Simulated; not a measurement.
**How far is this SiNi2 from the hull?**

All numbers below come from DFT PBE, scalar-relativistic, plane waves, PAW. Settings: cutoff 420 eV, Γ-centred meshes spaced at most about 0.3 Å⁻¹, and about 0.25 Å⁻¹ or finer for metals (2π included), Gaussian smearing. No spin polarisation.

Formation energies are uncorrected and refer to the elements' standard structures at the same level.

Temperature and zero-point effects are left out.

The competitors are the elements and 6 reference phases of this chemical system (from databases or known types: Si2Ni, Si2Ni3, Si3Ni, SiNi, SiNi2, SiNi3), relaxed at the same level; some compounds that the Crystallography Open Database lists (Si12Ni31) aren't among them, so the margin is a lower bound.

The candidate was reached from: random cell.

```xyz
3
Lattice="0.0000 2.6592 2.6592 2.6592 0.0000 2.6592 2.6592 2.6592 0.0000" Properties=species:S:1:pos:R:3 pbc="T T T"
Si    2.6592    2.6592    2.6592
Ni    3.9888    3.9888    3.9888
Ni    1.3296    1.3296    1.3296
```

Task: Where does it stand against these competitors?

Result: Not the lowest form: another structure of the same formula lies lower. Its formation energy is -0.400 eV/atom. The lowest competing phase at this composition is this:

```json
{"phase": "SiNi2", "space group": "Pnma (No. 62)", "source": "Materials Project", "share of atoms": "1.0000", "ΔE_f (eV/atom)": "-0.547"}
```

The candidate lies 147 meV/atom above this phase. Its margin to the true hull is at least that. The candidate matches no cell in the subsets of the Crystallography Open Database and the Materials Project at hand. It is metastable at best. Whether it is a true minimum wasn't tested by phonons. It has the fluorite type.
